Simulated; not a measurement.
## BeB and its competing phases

The calculation used DFT PBE, scalar-relativistic, plane waves, PAW. Settings: cutoff 420 eV, Γ-centred meshes spaced at most about 0.3 Å⁻¹, and about 0.25 Å⁻¹ or finer for metals (2π included), Gaussian smearing. No spin polarisation.

Energies over the elements count from the elements' standard structures at the same level, with no fitted energy shifts.

Temperature and zero-point effects are left out.

The competitors are the elements and 2 reference phases of this chemical system (from databases or known types: Be2B, Be4B), relaxed at the same level; other known phases may be missing.

The candidate was reached from: a relaxed cell, shaken at random and relaxed again.

```cif
data_structure
_symmetry_space_group_name_H-M 'P-6m2'
_symmetry_Int_Tables_number 187
_cell_length_a 3.1184
_cell_length_b 3.1184
_cell_length_c 1.8278
_cell_angle_alpha 90.000
_cell_angle_beta 90.000
_cell_angle_gamma 120.000
_cell_volume 15.39
loop_
_atom_site_label
_atom_site_type_symbol
_atom_site_symmetry_multiplicity
_atom_site_Wyckoff_symbol
_atom_site_fract_x
_atom_site_fract_y
_atom_site_fract_z
_atom_site_occupancy
Be1 Be 1 b 0.00000 0.00000 0.50000 1
B1 B 1 c 0.33333 0.66667 0.00000 1
```

Problem. Is it stable, and against what?

Solution. Not stable. Its formation energy is 0.171 eV/atom. The lowest competing mixture at this composition is this:

```tsv
phase	space group	source	share of atoms	ΔE_f (eV/atom)
B	-	element	0.3750	0.000
Be4B	P4/nmm (No. 129)	Materials Project	0.6250	-0.016
```

The mixture lies at -0.010 eV/atom, and the candidate lies 181 meV/atom above it. The candidate matches no cell in the subsets of the Crystallography Open Database and the Materials Project at hand. It is metastable at best. Whether it is a true minimum wasn't tested by phonons. It holds B–B chains (shortest 1.83 Å).
